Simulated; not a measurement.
**Question.** Each is relaxed and computed with plane-wave PAW PBEsol. Which is the only metal?
(A) GaAs, NiAs type
(B) Ga2AsP, R3m (Ga on 3a, Ga on 3a, P on 3a, As on 3a)
(C) AlGa3N4, Pm (Pearson symbol mP8)
(D) GaN, P6_222 (Ga on 3d, N on 3c)

**Answer.** A, GaAs, NiAs type. GaAs: metal; Ga2AsP: gap 0.96 eV (direct); GaN: gap 1.47 eV; AlGa3N4: gap 2.36 eV (direct). Typed or built starts, not in the databases checked: GaAs, NiAs type; GaN, P6_222 (Ga on 3d, N on 3c). Not the usual ambient phase: GaAs, NiAs type; GaN, P6_222 (Ga on 3d, N on 3c). Standing as an ambient phase not checked: Ga2AsP, R3m (Ga on 3a, Ga on 3a, P on 3a, As on 3a); AlGa3N4, Pm (Pearson symbol mP8). Perhaps ordered models of mixed-site phases: Ga2AsP, R3m (Ga on 3a, Ga on 3a, P on 3a, As on 3a); AlGa3N4, Pm (Pearson symbol mP8). All cells were relaxed under the symmetry of their starts (and spin orders); stability against distortions was not tested throughout. Spin–orbit coupling is left out wherever it is not named.

Potentials: the later of the program's two PAW sets.
